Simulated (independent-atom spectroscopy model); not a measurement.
# Simulated characterisation of LiTaF₆

Density 4.786 g/cm³ (from a DFT-relaxed cell); formula mass 302 g/mol; mass fractions Li 2.3 %, Ta 59.9 %, F 37.8 %.

**Photoelectron survey.** Simulated survey. Each area is atoms × Dirac-Hartree-Slater cross section × dipole angular factor (unpolarised light) × TPP-2M mean free path, with flat transmission and tabulated elemental binding energies, so there are no chemical shifts. The TPP-2M gap parameter is set to 0, which shortens the paths if the solid is an insulator. Listed are full shells bound by more than 14 eV, with kinetic energy above 150 eV and area above 1 % of the strongest (a doublet is listed only if both partners pass the cuts on binding and kinetic energy, and then whole if its stronger partner passes 1 %); Auger lines and the 2s levels of N, O and F are left out, and shallow levels are bands in real solids.

Conditions: photon energy 1486.7 eV, 60° between source and analyser.

Peaks as binding energy (eV) (assignment, relative intensity): 21.6 (Ta 4f7/2, 26.8), 23.5 (Ta 4f5/2, 21.1), 32.7 (Ta 5p3/2, 4.4), 42.2 (Ta 5p1/2, 2.0), 69.7 (Ta 5s, 2.1), 226.4 (Ta 4d5/2, 47.0), 237.9 (Ta 4d3/2, 32.2), 400.9 (Ta 4p3/2, 23.3), 463.4 (Ta 4p1/2, 9.2), 563.4 (Ta 4s, 7.6), 685.4 (F 1s, 100.0).

**Core-loss edges.** Simulated for a thin specimen: atoms × partial cross section (first Born approximation, Dirac-Hartree-Slater continuum), single scattering, no white lines or giant resonances. Listed are K, p, d and f edges from 35 to 3200 eV; where a pair is split by more than 0.35 of the window only the lower edge is given, and overlap of windows is ignored.

Conditions: 100 keV beam, collection semi-angle 20 mrad, window 100 eV.

| edge (eV) | assignment | relative intensity | cross section (b) |
| --- | --- | --- | --- |
| 55 | Li K | 100.0 | 104000 |
| 226 | Ta N4,5 | 6.6 | 6870 |
| 401 | Ta N3 | 1.6 | 1700 |
| 685 | F K | 6.9 | 1190 |
| 1735 | Ta M5 | 0.34 | 350 |
| 2194 | Ta M3 | 0.061 | 63.1 |

**Photon attenuation.** Computed as the mass-weighted sum of elemental attenuation coefficients from the Elam tables.

```
hν (keV)  μ/ρ (cm²/g)  half-value layer (mm)  photo (%)  coherent (%)  incoherent (%)
    2.28         2129               0.000680       99.7           0.3             0.0
   8.048        102.7                 0.0141       96.7           3.3             0.1
      15        81.28                 0.0178       97.7           2.2             0.1
   17.48        54.51                 0.0266       97.1           2.7             0.2
      40        6.257                  0.231       90.4           7.7             1.9
    92.9        3.169                  0.457       92.4           3.9             3.7
   140.5        1.135                   1.28       85.0           5.3             9.7
     200       0.5024                   2.88       73.5           6.3            20.1
     352       0.1780                   8.14       46.2           6.3            47.5
   661.7      0.08700                   16.6       20.4           3.8            75.8
```

**X-ray fluorescence.** Simulated primary fluorescence of a thick homogeneous sample (Sherman equation, xraylib cascade cross sections); no secondary enhancement or detector response. Only a fixed set of main lines is modelled (Kα, Kβ; from Sc Lℓ, Lη, Lα, Lβ1-4,6,15, Lγ1-3; from Gd Mα and Mβ, which are rough), and Siegbahn partners within 80 eV are merged at their weighted mean. Lines under 1 keV or 0.3 % are left out.

Conditions: 17.479 keV photons, incidence 45°, take-off 45° from the surface.

| energy (keV) | assignment | relative intensity | depth (μm) |
| --- | --- | --- | --- |
| 1.709 | Ta Mα1,2 | 2.1 | 1.1 |
| 1.766 | Ta Mβ | 0.52 | 0.82 |
| 7.173 | Ta Lℓ | 3.7 | 7.7 |
| 8.140 | Ta Lα1,2 | 100.0 | 9.6 |
| 8.428 | Ta Lη | 1.8 | 10 |
| 9.213 | Ta Lβ4 | 12.3 | 12 |
| 9.316 | Ta Lβ6 | 1.4 | 12 |
| 9.343 | Ta Lβ1 | 77.6 | 12 |
| 9.488 | Ta Lβ3 | 16.3 | 12 |
| 9.651 | Ta Lβ2,15 | 22.7 | 12 |
| 10.895 | Ta Lγ1 | 10.4 | 8.7 |
| 11.251 | Ta Lγ2,3 | 4.5 | 7.4 |

The depth is the 1/e sampling depth of each line in this geometry.
